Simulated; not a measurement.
Cr (simple cubic, space group No. 221) at seven volumes, plane-wave PAW PBEsol, scaled uniformly. One row is withheld.

```tsv
V (Å³/atom)	P (GPa)
11.169	23.83
11.537	14.63
11.905	6.75
12.274	0.00
12.642	?
13.010	-10.74
13.378	-14.99
```

Problem. Fit the shown pressures and predict the withheld one.

Solution. Third-order Birch–Murnaghan: P = (3/2)B₀(x^(7/2) − x^(5/2))[1 + (3/4)(B′ − 4)(x − 1)] with x = (V₀/V)^(2/3). Least squares on the six rows gives V₀ = 12.274 Å³/atom, B₀ = 207.9 GPa, B′ = 4.13. At V = 12.642, x = 0.9805 and P = -5.78 GPa. The run itself gave -5.78 GPa.

Space group Pm-3m (simple cubic). A made-up cell: these elements were put on the sites of a structure type; neither database checked (COD, Materials Project) lists it. It is not the phase usual at ambient conditions (space group No. 229). Symmetry was held in the PBEsol relaxation. At this level the phase is mechanically unstable. The workflow began spin-polarised and lost its moments.

Potentials: the earlier of the program's two PAW sets. The files were generated under PBE; for other functionals the program regenerates the frozen cores, and for LDA and PBEsol the local potential too.
